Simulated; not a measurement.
**Li4ZrN2: a first pass over candidate cells**

The calculation used DFT PBE, scalar-relativistic, plane waves, PAW. Each cell gets a short relaxation within its symmetry: 420 eV, a coarse mesh through Γ, smearing of 0.15 eV, at most 16 steps to 0.08 eV/Å and 0.8 GPa. No spin polarisation. Energies are free energies per atom, good to about 0.1 eV/atom between metallic cells, end volumes are rough, and groups of ends are read at 0.1 Å.

The candidates are structure types from databases with the species swapped, cells proposed by chemical analogy and random cells on Wyckoff sites, with guessed sizes.

| # | made from | sites | V start (Å³/atom) |
| --- | --- | --- | --- |
| 1 | V2MoS4 cell (Cm) | Li 2a, 2a, 2a, 2a; Zr 2a; N 2a, 2a | 9.5 |
| 2 | random sites (P6/mmm) | Li 4h; Zr 1a; N 2c | 12.7 |
| 3 | random sites (P3) | Li 3d, 1a; Zr 1a; N 1b, 1b | 13.0 |
| 4 | random sites (R3m) | Li 9b, 3a; Zr 3a; N 3a, 3a | 13.1 |
| 5 | random sites (P6/mmm) | Li 4h; Zr 1a; N 2d | 12.0 |
| 6 | proposed by analogy (I4_1/amd) | Li 16f; Zr 4a; N 8e | 11.2 |
| 7 | random sites (I4/mmm) | Li 8i; Zr 2b; N 4d | 14.2 |
| 8 | random sites (C2/m) | Li 4h, 4g; Zr 2a; N 4e | 13.7 |
| 9 | K2PdBr4 cell (P4/mmm) | Li 4j; Zr 1a; N 2e | 12.4 |
| 10 | proposed by analogy (P4/mmm) | Li 4i; Zr 1c; N 1a, 1d | 11.2 |
| 11 | random sites (C2) | Li 4c, 4c; Zr 2b; N 4c | 12.1 |
| 12 | proposed by analogy (R-3m) | Li 6c, 6c; Zr 3a; N 6c | 11.2 |
| 13 | Cu2HgI4 cell (P-42m) | Li 4n; Zr 1a; N 2f | 11.4 |
| 14 | random sites (F-43m) | Li 16e; Zr 4c; N 4d, 4b | 12.9 |
| 15 | random sites (P-1) | Li 1b, 1e, 1g, 1a; Zr 1c; N 2i | 12.0 |
| 16 | Sr2CoO4 cell (Immm) | Li 4i, 2d, 2b; Zr 2a; N 4i | 10.2 |
| 17 | proposed by analogy (P-6m2) | Li 2h, 2i; Zr 1a; N 2h | 11.2 |
| 18 | random sites (F-43m) | Li 16e; Zr 4b; N 4d, 4c | 13.4 |
| 19 | random sites (P-3m1) | Li 3e, 1b; Zr 1a; N 2d | 12.8 |
| 20 | random sites (I-4) | Li 8g; Zr 2b; N 4e | 13.6 |
| 21 | La2MnSb4 cell (P-4m2) | Li 2g, 1c, 1d; Zr 1b; N 2g | 12.4 |
| 22 | random sites (P-6m2) | Li 2i, 2h; Zr 1b; N 1e, 1d | 11.4 |
| 23 | random sites (P6/mmm) | Li 3g, 1a; Zr 1b; N 2e | 12.2 |
| 24 | proposed by analogy (P-3m1) | Li 2d, 2d; Zr 1a; N 2d | 11.2 |

Task: Which candidates end lowest after the short relaxation, and how do the others rank?

Result: The lowest end has space group P-3m1 (No. 164) and 12.1 Å³/atom; only candidate 24 reaches it. The lowest start before relaxing, candidate 17, ends close behind. 1 other end lies within 0.1 eV/atom of it, so the top isn't resolved yet.

| # | E start (eV/atom) | E end (eV/atom) | end group | V end (Å³/atom) | finished | same end as |
| --- | --- | --- | --- | --- | --- | --- |
| 24 | 0.25 | 0.00 | P-3m1 | 12.1 | yes | - |
| 12 | 0.93 | 0.04 | R-3m | 13.7 | stopped early | - |
| 17 | 0.22 | 0.11 | P-6m2 | 12.5 | yes | - |
| 1 | 1.78 | 0.13 | Cm | 12.5 | stopped early | - |
| 11 | 2.23 | 0.31 | Fmm2 | 11.1 | stopped early | - |
| 10 | 1.09 | 0.33 | P4/mmm | 11.2 | yes | - |
| 8 | 1.04 | 0.37 | C2/m | 12.2 | stopped early | - |
| 20 | 1.52 | 0.49 | I4/mmm | 20.1 | stopped early | - |
| 22 | 1.99 | 0.58 | P-6m2 | 14.2 | yes | - |
| 6 | 0.98 | 0.64 | I4_1/amd | 11.1 | yes | - |
| 21 | 1.71 | 0.72 | P-4m2 | 9.7 | yes | - |
| 2 | 0.97 | 0.87 | P6/mmm | 14.3 | yes | - |
| 15 | 2.79 | 0.88 | P-1 | 14.0 | stopped early | - |
| 7 | 1.40 | 1.03 | I4/mmm | 11.5 | yes | - |
| 3 | 2.85 | 1.11 | P3 | 11.8 | stopped early | - |
| 4 | 3.02 | 1.15 | R3m | 12.7 | stopped early | - |
| 13 | 2.15 | 1.15 | P-42m | 11.2 | yes | - |
| 23 | 3.64 | 1.38 | P6/mmm | 35.8 | yes | - |
| 9 | 2.82 | 1.39 | P4/mmm | 10.3 | yes | - |
| 18 | 1.44 | 1.41 | F-43m | 12.4 | yes | - |
| 16 | 3.44 | 1.55 | I4/mmm | 18.2 | stopped early | - |
| 19 | 2.19 | 1.63 | P-3m1 | 21.6 | yes | - |
| 5 | 2.55 | 1.69 | P6/mmm | 13.9 | yes | - |
| 14 | 1.76 | 1.74 | F-43m | 14.1 | yes | - |

Energies count from the lowest end; groups are read at 0.1 Å. Cells stopped early, at the step cap or the time limit, are upper bounds. Ends are matched loosely, so a merged end can be a slightly distorted copy, and ends listed apart can be strained forms of one structure.

The runs shown took about 5.0 CPU minutes on AMD EPYC 9R45 96-Core Processor (Zen 5), a shared host. Some types were kept out of the candidates beforehand, so the set may lack a known form.
